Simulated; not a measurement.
Relaxed TlI (CsCl type):

```
CELL_PARAMETERS angstrom
      4.13681     0.00000     0.00000
      0.00000     4.13681     0.00000
      0.00000     0.00000     4.13681
ATOMIC_POSITIONS crystal
  Tl 0.00000 0.00000 0.00000
  I  0.50000 0.50000 0.50000
```

Scan: atom 2 (I, nearest neighbour Tl at 3.583 Å; its periodic images, 4.1 Å or more away, move with it) is displaced along Cartesian [111], direction (0.577, 0.577, 0.577) in Cartesian axes, by s. The other atoms stay.

All values below come from PBEsol (plane waves to 420 eV, PAW, scalar-relativistic). k mesh 7×7×7 (Γ-centred), Fermi-Dirac smearing 0.05 eV. E stands for the smeared free energy. Stress and pressure are positive under compression. F∥ is the force on the atom along that direction. Spin-orbit coupling is left out, though I and Tl are heavy. TlI was relaxed with its symmetry unable to fall. ΔE is measured from the undisplaced structure.

| s (Å) | ΔE (meV/cell) | F∥ (eV/Å) | P (GPa) |
|---|---|---|---|
| -0.720 | 248.4 | 1.236 | 3.42 |
| -0.576 | 115.9 | 0.655 | 1.99 |
| -0.432 | 48.0 | 0.321 | 1.04 |
| -0.288 | 16.2 | 0.140 | 0.43 |
| -0.144 | 3.3 | 0.049 | 0.10 |
| 0.000 | 0.0 | 0.000 | -0.01 |
| 0.144 | 3.3 | -0.049 | 0.10 |
| 0.288 | 16.2 | -0.140 | 0.43 |
| 0.432 | 48.0 | -0.321 | 1.04 |
| 0.576 | 115.9 | -0.655 | 1.99 |
| 0.720 | 248.4 | -1.236 | 3.42 |

Key numbers:

```
Item                                                                                                              Result
--------------------------------------------------------  --------------------------------------------------------------
Energy at s = 0.720 Å                                                                                     248.4 meV/cell
Force along the line at s = -0.720 Å                                                                           1.24 eV/Å
Symmetry of the curve                                                                      even: the same for both signs
Shape of the curve                                        a single well with its minimum at or next to zero displacement
Force constant k = d²E/ds² at s = 0 (finite differences)                                                      0.30 eV/Å²
```

(For displaced atoms, the force is minus the slope of the energy, and its curvature is a force constant, which sets phonon frequencies.)
